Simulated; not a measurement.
Input:

Input:
```yaml
crystal:
  lattice:
    - [2.7232901194, 0.0, 0.0]
    - [-1.3616450597, 2.3584384253, 0.0]
    - [0.0, 0.0, 4.3593565559]
  atoms:
    - { symbol: Tc, position: [0.3333333333, 0.6666666667, 0.75] }
    - { symbol: Tc, position: [0.6666666667, 0.3333333333, 0.25] }
kpoints:
  mp_grid: { grid: [17, 17, 10] }
basis: { xc_grid: 2 }
hamiltonian:
  xc: pbesol
  pseudopotentials: { paw: { folder: ./paw }, kind: paw }
scf:
  occupations: { method: gaussian, width: 0.1 }
relax:
  f_tol: 0.01
  max_steps: 60
  cell: { stress_tol: 0.015 }
output: { eigenvalues: true }
```

Output (shortened):

```
Pseudopotential: Tc, paw, valence charge 15
Functional definition: PBEsol
Crystal: 2 atoms, lattice volume = 27.999 Å³
Basis set: ecut = 500 eV, 699 PW (Γ), exchange–correlation on 40×40×64 points (8 copies of the dense FFT grid, shifted against one another)
Bands: 19, of which v1, the nominal top of the filled ones, is band 15 counted from 1 (14 counted from 0)
Symmetry: 24 space group operations
Space group: P63/mmc (ITA 194), of the structure as read, at distance tolerance 3.0e-5 Å
k-points: 198 of 2890
SCF iter   1: F=—  HF=-10675.750612 eV  |F-HF|=—  |Δ(HF+E_count)|=         —  Δρ=6.12e-2  dr2=1.01e0  ethr=3.10e-3  ⟨swp⟩=5.0  Hψ=14919  notcnv=0
preconditioner: auto → none
SCF iter   2: F=—  HF=-10675.474136 eV  |F-HF|=—  |Δ(HF+E_count)|=   2.76e-1  Δρ=3.19e-2  dr2=2.68e-1  ethr=3.10e-3  ⟨swp⟩=2.1  Hψ=6233  notcnv=0  defer=19
SCF iter   3: F=—  HF=-10675.378860 eV  |F-HF|=—  |Δ(HF+E_count)|=   9.53e-2  Δρ=2.48e-3  dr2=8.22e-4  ethr=8.92e-4  ⟨swp⟩=3.0  Hψ=7459  notcnv=0  defer=19
SCF iter   4: F=—  HF=-10675.378840 eV  |F-HF|=—  |Δ(HF+E_count)|=   2.01e-5  Δρ=1.81e-4  dr2=9.79e-6  ethr=2.74e-6  ⟨swp⟩=2.0  Hψ=5549  notcnv=0  defer=19
SCF iter   5: F=—  HF=-10675.378833 eV  |F-HF|=—  |Δ(HF+E_count)|=   6.60e-6  Δρ=2.46e-5  dr2=1.19e-7  ethr=3.26e-8  ⟨swp⟩=2.0  Hψ=5171  notcnv=0  defer=19
SCF iter   6: F=-10675.378833 eV  HF=-10675.378833 eV  |F-HF|=5.54e-9  |Δ(HF+E_count)|=   1.34e-8  Δρ=6.67e-6  dr2=8.16e-9  ethr=3.33e-10  ⟨swp⟩=4.7  Hψ=13724  notcnv=0
SCF 1 converged in 6 iterations: F = -10675.378833 eV  dr2 = 8.16e-9
relax step   1: F+E_penalty+E_count = -10675.37883294 eV  Δ(F+E_penalty+E_count) = +0.000e0 eV  max|allowed force component| = 3.701e-17 eV/Å  Δτ_max = 0.0000 Å  P = +0.095 GPa  Ω = 27.999 Å³  (6 SCF iters, dr2 threshold 1.00e-7 eV, accepted)
Crystal: 2 atoms, lattice volume = 28.020 Å³
iter 1 solved again at ethr=1.33e-8 eV; its pass at ethr=3.10e-3 eV (dr2=4.00e-6 eV) is discarded
SCF iter   1: F=—  HF=-10675.378838 eV  |F-HF|=—  |Δ(HF+E_count)|=         —  Δρ=2.06e-4  dr2=8.16e-6  ethr=1.33e-8  ⟨swp⟩=3.1  Hψ=20199  notcnv=0
preconditioner: auto → none
SCF iter   2: F=—  HF=-10675.378835 eV  |F-HF|=—  |Δ(HF+E_count)|=   3.31e-6  Δρ=7.10e-5  dr2=5.32e-7  ethr=1.33e-8  ⟨swp⟩=2.9  Hψ=6716  notcnv=0
iter 3 did not close the SCF: its close was put off for the readings that it lacked (scf_convergence_deferred on its scf_iter line)
SCF iter   3: F=-10675.378835 eV  HF=-10675.378835 eV  |F-HF|=7.62e-9  |Δ(HF+E_count)|=   1.56e-7  Δρ=1.85e-5  dr2=2.69e-8  ethr=1.77e-9  ⟨swp⟩=1.1  Hψ=3833  notcnv=0
iter 4 did not close the SCF: its close was put off for the readings that it lacked (scf_convergence_deferred on its scf_iter line)
SCF iter   4: F=-10675.378835 eV  HF=-10675.378835 eV  |F-HF|=2.27e-10  |Δ(HF+E_count)|=   6.66e-9  Δρ=1.41e-6  dr2=3.07e-10  ethr=8.97e-11  ⟨swp⟩=1.9  Hψ=5041  notcnv=0
iter 5 did not close the SCF: its close was put off for the readings that it lacked (scf_convergence_deferred on its scf_iter line)
SCF iter   5: F=-10675.378835 eV  HF=-10675.378835 eV  |F-HF|=3.64e-12  |Δ(HF+E_count)|=  8.91e-11  Δρ=3.16e-7  dr2=8.04e-12  ethr=1.02e-12  ⟨swp⟩=2.0  Hψ=6608  notcnv=0
SCF iter   6: F=-10675.378835 eV  HF=-10675.378835 eV  |F-HF|=0.00e0  |Δ(HF+E_count)|=    0.00e0  Δρ=4.38e-8  dr2=1.01e-13  ethr=1.00e-12  ⟨swp⟩=1.0  Hψ=8316  notcnv=0
SCF 2 converged in 6 iterations: F = -10675.378835 eV  dr2 = 1.01e-13
relax step   2: F+E_penalty+E_count = -10675.37883499 eV  Δ(F+E_penalty+E_count) = -2.055e-6 eV  max|allowed force component| = 1.793e-17 eV/Å  Δτ_max = 0.0000 Å  P = -0.148 GPa  Ω = 28.020 Å³  energy of the carried Pulay correction = -2.441e-6 eV  (6 SCF …
Crystal: 2 atoms, lattice volume = 28.007 Å³
iter 1 solved again at ethr=1.90e-9 eV; its pass at ethr=3.10e-3 eV (dr2=5.71e-7 eV) is discarded
SCF iter   1: F=—  HF=-10675.378847 eV  |F-HF|=—  |Δ(HF+E_count)|=         —  Δρ=7.56e-5  dr2=1.11e-6  ethr=1.90e-9  ⟨swp⟩=3.0  Hψ=20218  notcnv=0
preconditioner: auto → none
iter 2 did not close the SCF: its close was put off for the readings that it lacked (scf_convergence_deferred on its scf_iter line)
SCF iter   2: F=-10675.378846 eV  HF=-10675.378846 eV  |F-HF|=2.80e-8  |Δ(HF+E_count)|=   7.62e-7  Δρ=2.63e-5  dr2=7.31e-8  ethr=1.90e-9  ⟨swp⟩=2.8  Hψ=6436  notcnv=0
iter 3 did not close the SCF: its close was put off for the readings that it lacked (scf_convergence_deferred on its scf_iter line)
SCF iter   3: F=-10675.378846 eV  HF=-10675.378846 eV  |F-HF|=1.11e-9  |Δ(HF+E_count)|=   2.08e-8  Δρ=6.93e-6  dr2=3.96e-9  ethr=2.44e-10  ⟨swp⟩=1.0  Hψ=3766  notcnv=0
iter 4 did not close the SCF: its close was put off for the readings that it lacked (scf_convergence_deferred on its scf_iter line)
SCF iter   4: F=-10675.378846 eV  HF=-10675.378846 eV  |F-HF|=4.18e-11  |Δ(HF+E_count)|=  9.30e-10  Δρ=6.04e-7  dr2=5.37e-11  ethr=1.32e-11  ⟨swp⟩=2.1  Hψ=5507  notcnv=0
iter 5 did not close the SCF: its close was put off for the readings that it lacked (scf_convergence_deferred on its scf_iter line)
SCF iter   5: F=-10675.378846 eV  HF=-10675.378846 eV  |F-HF|=1.82e-12  |Δ(HF+E_count)|=  1.82e-11  Δρ=1.27e-7  dr2=1.19e-12  ethr=1.00e-12  ⟨swp⟩=2.1  Hψ=5101  notcnv=0
SCF iter   6: F=-10675.378846 eV  HF=-10675.378846 eV  |F-HF|=1.82e-12  |Δ(HF+E_count)|=    0.00e0  Δρ=1.37e-8  dr2=1.05e-14  ethr=1.00e-12  ⟨swp⟩=1.0  Hψ=8316  notcnv=0
SCF 3 converged in 6 iterations: F = -10675.378846 eV  dr2 = 1.05e-14
relax step   3: F+E_penalty+E_count = -10675.37884606 eV  Δ(F+E_penalty+E_count) = -1.106e-5 eV  max|allowed force component| = 1.793e-17 eV/Å  Δτ_max = 0.0000 Å  P = +0.000 GPa  Ω = 28.007 Å³  energy of the carried Pulay correction = -9.704e-7 eV  (6 SCF …
Crystal: 2 atoms, lattice volume = 28.007 Å³
iter 1 solved again at ethr=3.19e-9 eV; its pass at ethr=3.10e-3 eV (dr2=9.57e-7 eV) is discarded
SCF iter   1: F=—  HF=-10675.378848 eV  |F-HF|=—  |Δ(HF+E_count)|=         —  Δρ=9.29e-7  dr2=2.18e-11  ethr=3.19e-9  ⟨swp⟩=4.0  Hψ=27803  notcnv=0
preconditioner: auto → none
SCF iter   2: F=—  HF=-10675.378847 eV  |F-HF|=—  |Δ(HF+E_count)|=   3.68e-7  Δρ=4.96e-7  dr2=9.24e-12  ethr=1.00e-12  ⟨swp⟩=2.3  Hψ=6869  notcnv=0
iter 3 did not close the SCF: its close was put off for the readings that it lacked (scf_convergence_deferred on its scf_iter line)
SCF iter   3: F=-10675.378847 eV  HF=-10675.378847 eV  |F-HF|=0.00e0  |Δ(HF+E_count)|=  3.64e-12  Δρ=2.00e-7  dr2=8.45e-13  ethr=1.00e-12  ⟨swp⟩=1.0  Hψ=3762  notcnv=0
iter 4 did not close the SCF: its close was put off for the readings that it lacked (scf_convergence_deferred on its scf_iter line)
SCF iter   4: F=-10675.378847 eV  HF=-10675.378847 eV  |F-HF|=0.00e0  |Δ(HF+E_count)|=  3.64e-12  Δρ=2.93e-8  dr2=1.57e-13  ethr=1.00e-12  ⟨swp⟩=1.0  Hψ=3762  notcnv=0
iter 5 did not close the SCF: its close was put off for the readings that it lacked (scf_convergence_deferred on its scf_iter line)
SCF iter   5: F=-10675.378847 eV  HF=-10675.378847 eV  |F-HF|=0.00e0  |Δ(HF+E_count)|=  3.64e-12  Δρ=4.59e-9  dr2=4.64e-15  ethr=1.00e-12  ⟨swp⟩=1.0  Hψ=3762  notcnv=0
iter 6 did not close the SCF: its close was put off for the readings that it lacked (scf_convergence_deferred on its scf_iter line)
SCF iter   6: F=-10675.378847 eV  HF=-10675.378847 eV  |F-HF|=0.00e0  |Δ(HF+E_count)|=    0.00e0  Δρ=9.14e-10  dr2=1.73e-16  ethr=1.00e-12  ⟨swp⟩=1.0  Hψ=3762  notcnv=0
SCF iter   7: F=-10675.378847 eV  HF=-10675.378847 eV  |F-HF|=3.64e-12  |Δ(HF+E_count)|=  3.64e-12  Δρ=2.43e-10  dr2=1.14e-17  ethr=1.00e-12  ⟨swp⟩=1.9  Hψ=8800  notcnv=0
SCF 4 converged in 7 iterations: F = -10675.378847 eV  dr2 = 1.14e-17
relax step   4: F+E_penalty+E_count = -10675.37884727 eV  Δ(F+E_penalty+E_count) = -1.215e-6 eV  max|allowed force component| = 2.544e-17 eV/Å  Δτ_max = 0.0000 Å  P = +0.001 GPa  Ω = 28.007 Å³  stress off target by 7.90e-4 GPa  SCF on the basis re-selected at …
basis re-selected at this cell: Δ(F+E_penalty+E_count) = -1.215e-6 eV, ΔP = +0.000 GPa vs the last step
the relaxation is at rest under the 24 symmetry operations that the run kept from its start: a minimum is not shown …
SCF converged after 7 iterations
Stability not checked: this state was not tested for a lower state beside it, because too few of the mixer's solves of this state at the end of the SCF gave a …
Free energy (F): -10675.378847 eV
Harris-Foulkes:  -10675.378847 eV  (|F-HF|=3.64e-12)
Internal energy: -10675.370025 eV  (E = F + TS)
E sigma→0 (E₀):  -10675.374436 eV
Entropy (-TS):   -0.008822 eV (-4.411 meV/atom)
Fermi energy:    22.768643 eV
--- Per-component energies (eV) ---
  E_band       = -83.793904
  E_kinetic    = 1247.867917
  E_local      = -2330.720084  (includes V_loc(G=0)·N_el)
  E_nonlocal   = 577.332617
  E_hartree    = 627.313612
  E_xc         = -476.408638
  E_vxc        = -588.923952  (∫ρ·V_xc dr)
  E_paw        = -6439.286165  (= ΣΔE_a)
  E_vpaw       = -243.977599  (= ΣTr[D̂ρ^β])
  E_aug_tail   = -0.000026  (compensation charges beyond the density's cutoff)
  E_ewald      = -3881.922946
  E_core_change = 0.453689  (= ΣΔE_core)
  E_smearing   = -0.008822  (= −TS)
  E_closure    = 0.000000  (closes the sum)
  Σ components = -10675.378847   (vs F -10675.378847, Δ=0.00e0)
  [band-id]    e_kinetic+e_local+e_nonlocal+2·e_hartree+e_vxc+e_vpaw+e_augmentation_tail = -83.793905   (vs E_band -83.793904, Δ=-1.52e-7)
--- Forces (eV/Å), atoms counted from 1 ---
  atom   1  Tc     0.00000000     0.00000000     0.00000000
  atom   2  Tc     0.00000000     0.00000000     0.00000000
  max |Σ_I F_I| component: 4.63e-18 eV/Å
--- Stress (GPa, compression-positive) ---
        0.000422       0.000000       0.000000
        0.000000       0.000422       0.000000
        0.000000       0.000000       0.000790
  P = ⅓ Tr σ = 0.0005 GPa (0.005 kbar)
--- Band table (eV; the first three rows and the last of 198) ---
  k-point 0: bands = ["-43.9240", "-43.6562", "-16.6227", "-15.4251", "-15.4251", "-15.2218", "-15.2218", "-15.1746", "15.3530", "17.2083", "21.1836", "21.1836", "21.2881", "21.9384", "21.9384", "22.6445", "22.6445", "24.5340", "25.4231"]
  k-point 1: bands = ["-43.9176", "-43.6629", "-16.5893", "-15.4202", "-15.4202", "-15.2269", "-15.2269", "-15.2123", "15.4670", "17.2450", "21.1206", "21.1206", "21.2257", "21.8676", "21.8676", "22.8045", "22.8045", "24.1965", "25.4346"]
  k-point 2: bands = ["-43.8989", "-43.6823", "-16.4917", "-15.4059", "-15.4059", "-15.3211", "-15.2415", "-15.2415", "15.7951", "17.3426", "21.0059", "21.0059", "21.0593", "21.6833", "21.6833", "23.2009", "23.2009", "23.3596", "25.4335"]
  k-point 197: bands = ["-43.6206", "-43.6206", "-16.3396", "-16.3396", "-16.0018", "-16.0018", "-15.4306", "-15.4306", "18.7249", "18.7249", "19.4980", "19.4980", "20.9674", "20.9674", "22.7316", "22.7316", "25.5240", "25.5240", "32.0476"]
--- Relaxed structure (3 steps of the walk, 3 accepted, 1 SCFs on fresh bases) ---
  F+E_penalty+E_count = -10675.37884727 eV   max|allowed force component| = 2.544e-17 eV/Å   (the final SCF, on the basis selected at the relaxed cell)
  cell:  # Å, volume = 28.0073 Å³
    - [2.7242298817451474, 0.0, 0.0]
    - [-1.3621149408725737, 2.3592522833399747, 0.0]
    - [0.0, 0.0, 4.357655343718899]
  atoms:
    - { symbol: Tc, position: [0.33333333333333326, 0.6666666666666665, 0.75] }
    - { symbol: Tc, position: [0.6666666666666665, 0.33333333333333326, 0.25] }
```

Cost: around 30 core-seconds (rough) on shared cores.

Space group P6_3/mmc (hcp (Mg type)). Symmetry was held in the PBEsol relaxation. No spin polarisation was allowed. Scalar-relativistic: spin–orbit coupling is off unless named, which matters more the heavier the elements.

Potentials: the earlier of the program's two PAW sets (Tc and Pm come from another file). The files were generated under PBE; for other functionals the program regenerates the frozen cores, and for LDA and PBEsol the local potential too.

The program is a plane-wave DFT code.
